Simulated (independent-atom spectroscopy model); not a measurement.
# Ion backscattering of BaPr₂FeS₅

Material: BaPr₂FeS₅, density 4.94 g/cm³ (from a DFT-relaxed cell). Calculated for a thin film: kinematic factor at the mean atomic weight, Rutherford cross section in the laboratory frame with L'Ecuyer screening, area = atoms × cross section. Energy loss, isotope splitting and nuclear resonances are left out, resolution is ideal, and atoms about as light as the ion give no peak.

Input settings:

```yaml
task: "rbs"
elements: ["Ba", "Pr", "Fe", "S"]
counts: [1, 2, 1, 5]
density: 4.94   # g/cm^3
ion: "H"
ion_energy: 0.3   # MeV
scattering_angle: 165   # deg
```

Conditions: 0.3 MeV ¹H ions, scattering angle 165°.

```
energy (keV)  assignment  relative intensity  kinematic factor  cross section (b/sr)
       265.1           S                18.9            0.8838                  3.78
       279.5          Fe                10.0            0.9315                  9.94
       291.5          Ba                45.2            0.9716                  45.1
       291.7          Pr               100.0            0.9723                  49.9
```

**Question.** How do the shares of the listed intensity compare with the atomic fractions?

**Answer.** Pr: 57.5 % of the intensity, 22.2 % of the atoms; Ba: 25.9 % of the intensity, 11.1 % of the atoms; S: 10.9 % of the intensity, 55.6 % of the atoms; Fe: 5.7 % of the intensity, 11.1 % of the atoms. The Rutherford cross section grows roughly as Z².
